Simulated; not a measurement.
Ge (P6_3/mmc) was relaxed and computed twice (plane waves, PAW), once with LDA and once with PBEsol.

|  | run 1 | run 2 |
|---|---|---|
| cell | a = b = 3.9590 Å, c = 6.5323 Å, α = β = 90.00°, γ = 120.00° | a = b = 3.998 Å, c = 6.594 Å, α = β = 90.00°, γ = 120.00° |
| B₀ by P(V) fit (GPa) | 72.1 | 67.6 |
| K_Hill (GPa) | 72.2 | 67.6 |
| G_Hill (GPa) | 49.4 | 46.9 |
| Θ_D (K) | 353 | 346 |

Task: Which run used which functional?

Result: Run 1 is LDA, run 2 is PBEsol.

Not the usual ambient phase: Ge, P6_3/mmc (Ge on 4f). All cells were relaxed under the symmetry of their starts (and spin orders); stability against distortions was not tested throughout. Scalar-relativistic: spin–orbit coupling is off unless named, which matters more the heavier the elements.

Potentials: the later of the program's two PAW sets.

The program is a plane-wave DFT code.
